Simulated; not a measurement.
Co₃Ge₂:
```
CELL_PARAMETERS angstrom
      3.87407     0.00000     0.00000
     -1.93704     3.35504     0.00000
      0.00000     0.00000     4.79412
ATOMIC_POSITIONS crystal
  Co 0.66667 0.33333 0.24219
  Co 0.66667 0.33333 0.75781
  Co 0.00000 0.00000 0.50000
  Ge 0.00000 0.00000 0.00000
  Ge 0.33333 0.66667 0.50000
```
The run started spin-polarised and ended ferromagnetic.

Relaxed with PBEsol. Special points in fractions of this cell's reciprocal vectors: Γ (0.000, 0.000, 0.000); M (0.500, 0.000, 0.000); K (0.333, 0.333, 0.000); A (0.000, 0.000, 0.500); L (0.500, 0.000, 0.500); H (0.333, 0.333, 0.500).

List the band energies nearest the Fermi level at these points for PBEsol (plane waves, PAW).

In eV from the Fermi level; about four levels below and three above (degenerate sets whole), none deeper than 8.9 eV; points with the same levels are listed once.

| k | below | above |
|---|---|---|
| Γ ↑ | -0.99 -0.99 -0.59 -0.44 -0.44 | 0.87 2.53 2.53 |
| M ↑ | -0.97 -0.79 -0.70 -0.05 | 1.29 2.92 4.55 |
| K ↑ | -0.95 -0.77 -0.26 0.00 | 1.91 1.99 2.13 |
| A ↑ | -0.82 -0.82 -0.71 -0.71 | 1.21 2.89 3.72 3.72 |
| L ↑ | -1.09 -0.80 -0.60 -0.42 | 0.98 2.13 2.84 |
| H ↑ | -0.81 -0.56 -0.55 -0.43 | 0.56 5.87 6.91 |
| Γ ↓ | -1.48 -1.48 -0.32 -0.26 -0.26 | 0.49 0.49 1.55 |
| M ↓ | -0.73 -0.50 -0.41 -0.32 | 0.08 0.35 0.58 |
| K ↓ | -1.08 -0.90 -0.85 -0.42 | 0.00 0.21 0.43 |
| A ↓ | -0.13 -0.13 -0.05 -0.05 | 1.26 2.99 3.92 3.92 |
| L ↓ | -1.09 -0.58 -0.51 -0.16 | 0.12 0.20 1.57 |
| H ↓ | -0.73 -0.26 -0.23 -0.01 | 0.29 0.38 1.26 |

Space group P-6m2. The first step of the workflow began from a Materials Project structure, measured or hypothetical; the Crystallography Open Database copy checked does not list it. Whether it is the stable phase at ambient conditions was not checked. The cell was relaxed with PBEsol under the symmetry of its start; its stability against distortions is not shown here. Spin order of the final state: ferromagnetic, chosen from 4 collinear starts compared on coarse meshes (ties went to the first, and starts can fall back to one state), not a proven ground state. Point labels follow the cell and symmetry of the run. Scalar-relativistic: spin–orbit coupling is off unless named, which matters more the heavier the elements.

Potentials: the later of the program's two PAW sets.
